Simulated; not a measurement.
Input file for the program:

Input:
```yaml
crystal:
  lattice:
    - [3.3148009049, 0.0, 0.0]
    - [-1.6574004525, 2.8707017921, 0.0]
    - [0.0, 0.0, 5.677519511]
  atoms:
    - { symbol: Sn, position: [0.3333333333, 0.6666666667, 0.75] }
    - { symbol: Sn, position: [0.6666666667, 0.3333333333, 0.25] }
kpoints:
  mp_grid: { grid: [14, 14, 7] }
  band_path:
    path:
      - [[0.0, 0.0, 0.0], [0.5, 0.0, 0.0], [0.3333333333, 0.3333333333, 0.0], [0.0, 0.0, 0.0], [0.0, 0.0, 0.5], [0.5, 0.0, 0.5], [0.3333333333, 0.3333333333, 0.5], [0.0, 0.0, 0.5]]  # Γ-M-K-Γ-A-L-H-A
      - [[0.5, 0.0, 0.5], [0.5, 0.0, 0.0]]  # L-M
      - [[0.3333333333, 0.3333333333, 0.5], [0.3333333333, 0.3333333333, 0.0]]  # H-K
    npoints: 12
hamiltonian:
  xc: r2scan
  pseudopotentials: { paw: { folder: ./paw }, kind: paw }
scf:
  n_extra_bands: 8
  convergence: { dr2_threshold: 0.0000000001 }
  occupations: { method: gaussian, width: 0.1 }
checkpoint: { write: metal.run }
output:
  forces: true
  stress: true
  eigenvalues: true
  cutoff_correction: 700 eV
  dos:
    e_range: [-15.0, 12.0]
    de: 0.05
    nscf_kmesh: { grid: [22, 22, 11] }
    projected: { site_lists: { cell: [Sn] } }
```

Output (shortened):

```
Pseudopotential: Sn, paw, valence charge 14
Functional definition: r2SCAN
Crystal: 2 atoms, lattice volume = 54.026 Å³
Basis set: ecut = 500 eV, 1353 PW (Γ), exchange–correlation on 100×100×180 points (64 copies of the dense FFT grid, shifted against one another)
Bands: 22, of which v1, the nominal top of the filled ones, is band 14 counted from 1 (13 counted from 0)
Symmetry: 24 space group operations
Space group: P63/mmc (ITA 194), of the structure as read, at distance tolerance 3.8e-5 Å
k-points: 96 of 1372
iter 1 solved again at ethr=2.18e-4 eV; its pass at ethr=3.10e-3 eV (dr2=6.10e-2 eV) is discarded
SCF iter   1: F=—  HF=-12076.905011 eV  |F-HF|=—  |Δ(HF+E_count)|=         —  Δρ=1.05e-2  dr2=6.21e-2  dr2_τ=2.96e-4  ethr=2.18e-4  ⟨swp⟩=1.3  Hψ=14690  notcnv=0
preconditioner: auto → Kerker (q_TF=auto, 2.445 Å⁻¹)
SCF iter   2: F=—  HF=-12076.918430 eV  |F-HF|=—  |Δ(HF+E_count)|=   1.34e-2  Δρ=7.27e-3  dr2=2.90e-2  dr2_τ=3.07e-4  ethr=2.18e-4  ⟨swp⟩=2.0  Hψ=2648  notcnv=0
SCF iter   3: F=—  HF=-12076.928102 eV  |F-HF|=—  |Δ(HF+E_count)|=   9.67e-3  Δρ=1.20e-3  dr2=9.29e-4  dr2_τ=1.53e-5  ethr=1.04e-4  ⟨swp⟩=3.0  Hψ=4032  notcnv=0
SCF iter   4: F=—  HF=-12076.929017 eV  |F-HF|=—  |Δ(HF+E_count)|=   9.16e-4  Δρ=4.40e-4  dr2=6.70e-5  dr2_τ=1.54e-6  ethr=3.32e-6  ⟨swp⟩=2.9  Hψ=3475  notcnv=0
SCF iter   5: F=—  HF=-12076.929264 eV  |F-HF|=—  |Δ(HF+E_count)|=   2.47e-4  Δρ=7.26e-5  dr2=2.95e-6  dr2_τ=2.95e-8  ethr=2.39e-7  ⟨swp⟩=2.0  Hψ=3435  notcnv=0
SCF iter   6: F=—  HF=-12076.929270 eV  |F-HF|=—  |Δ(HF+E_count)|=   5.64e-6  Δρ=1.72e-5  dr2=2.13e-7  dr2_τ=1.44e-9  ethr=1.05e-8  ⟨swp⟩=2.0  Hψ=2498  notcnv=0
SCF iter   7: F=—  HF=-12076.929270 eV  |F-HF|=—  |Δ(HF+E_count)|=   1.99e-7  Δρ=4.43e-6  dr2=9.79e-9  dr2_τ=8.44e-11  ethr=7.60e-10  ⟨swp⟩=2.2  Hψ=2660  notcnv=0
SCF iter   8: F=—  HF=-12076.929270 eV  |F-HF|=—  |Δ(HF+E_count)|=   2.33e-8  Δρ=1.23e-6  dr2=8.08e-10  dr2_τ=7.21e-12  ethr=3.50e-11  ⟨swp⟩=2.8  Hψ=3316  notcnv=0
SCF iter  10: F=-12076.929270 eV  HF=-12076.929270 eV  |F-HF|=7.28e-12  |Δ(HF+E_count)|=  1.22e-10  Δρ=1.05e-7  dr2=4.44e-12  dr2_τ=6.79e-14  ethr=1.00e-12  ⟨swp⟩=5.0  Hψ=5820  notcnv=0
SCF 1 converged in 10 iterations: F = -12076.929270 eV  dr2 = 4.44e-12
NSCF: frozen V_eff on 111 k-points
NSCF: frozen V_eff on 312 k-points
SCF converged after 10 iterations
Free energy (F): -12076.929270 eV
Harris-Foulkes:  -12076.929270 eV  (|F-HF|=7.28e-12)
Internal energy: -12076.924130 eV  (E = F + TS)
E sigma→0 (E₀):  -12076.926700 eV
Entropy (-TS):   -0.005140 eV (-2.570 meV/atom)
Estimated correction to a cutoff of 700 eV: -0.000658 eV
Fermi energy:    10.988373 eV
--- Per-component energies (eV) ---
  E_band       = -175.749461
  E_kinetic    = 332.147591
  E_local      = -1958.526636  (includes V_loc(G=0)·N_el)
  E_nonlocal   = 289.200910
  E_hartree    = 992.308504
  E_xc         = -229.810843
  E_vxc        = -169.696090  (∫ρ·V_xc dr)
  E_paw        = -8787.889990  (= ΣΔE_a)
  E_vpaw       = -664.876016  (= ΣTr[D̂ρ^β])
  E_aug_tail   = 0.000192  (compensation charges beyond the density's cutoff)
  E_vtau       = 11.383517  (kinetic-family band-sum trace: ∫τ·v_τ [+ j·A + Jᵃ·Aᵃ] dr)
  E_ewald      = -2715.824501
  E_core_change = 1.470642  (= ΣΔE_core)
  E_smearing   = -0.005140  (= −TS)
  E_closure    = 0.000000  (closes the sum)
  Σ components = -12076.929270   (vs F -12076.929270, Δ=0.00e0)
  [band-id]    e_kinetic+e_local+e_nonlocal+2·e_hartree+e_vxc+e_vpaw+e_augmentation_tail+e_vtau = -175.749523   (vs E_band -175.749461, Δ=-6.23e-5)
--- Forces (eV/Å), atoms counted from 1 ---
  atom   1  Sn     0.00000000     0.00000000     0.00000000
  atom   2  Sn     0.00000000     0.00000000     0.00000000
  max |Σ_I F_I| component: 3.70e-17 eV/Å
--- Stress (GPa, compression-positive) ---
        0.099276       0.000000       0.000000
        0.000000       0.099276       0.000000
        0.000000       0.000000      -0.196924
  P = ⅓ Tr σ = 0.0005 GPa (0.005 kbar)
--- Band table (eV; the first three rows and the last of 96) ---
  k-point 0: bands = ["-11.3417", "-11.3295", "-11.3209", "-11.3209", "-11.3111", "-11.3111", "-11.2495", "-11.2495", "-11.1661", "-11.1661", "-0.7706", "3.4080", "5.9517", "17.7188", "17.7188", "18.3683", "19.4566", "19.4566", "21.5402", "21.6013", "23.0391", "23.8419"]
  k-point 1: bands = ["-11.3408", "-11.3298", "-11.3226", "-11.3226", "-11.3128", "-11.3128", "-11.2432", "-11.2432", "-11.1690", "-11.1690", "-0.6664", "2.7965", "6.7754", "17.0542", "17.8025", "17.8025", "19.3888", "19.3888", "21.6412", "21.8960", "23.3667", "23.5351"]
  k-point 2: bands = ["-11.3384", "-11.3308", "-11.3251", "-11.3251", "-11.3171", "-11.3171", "-11.2278", "-11.2278", "-11.1777", "-11.1777", "-0.3535", "1.7958", "8.4095", "14.8021", "18.0426", "18.0426", "19.1713", "19.1713", "21.7562", "22.0920", "23.1562", "23.1562"]
  k-point 95: bands = ["-11.3278", "-11.3265", "-11.2879", "-11.2638", "-11.2549", "-11.2468", "-11.2166", "-11.2146", "-11.1629", "-11.1587", "5.5852", "5.8249", "7.7434", "8.0178", "8.9968", "9.6336", "15.4357", "15.8091", "19.1985", "20.2558", "20.2871", "21.4260"]
```

Cost: very roughly 40 core-seconds on shared cores.

Space group P6_3/mmc (hcp (Mg type)). The start of the workflow was typed in or built on a structure type; neither database checked (COD, Materials Project) lists it. It is not the phase usual at ambient conditions (space group No. 141). The cell keeps a stress of up to 0.2 GPa. The cell was relaxed with r²SCAN under the symmetry of its start; whether a distortion lowers the energy is not shown. Spin–orbit coupling is left out wherever it is not named.

Potentials: the earlier of the program's two PAW sets. The files were generated under PBE; for other functionals the program regenerates the frozen cores, and for LDA and PBEsol the local potential too.

The program is a plane-wave DFT code.
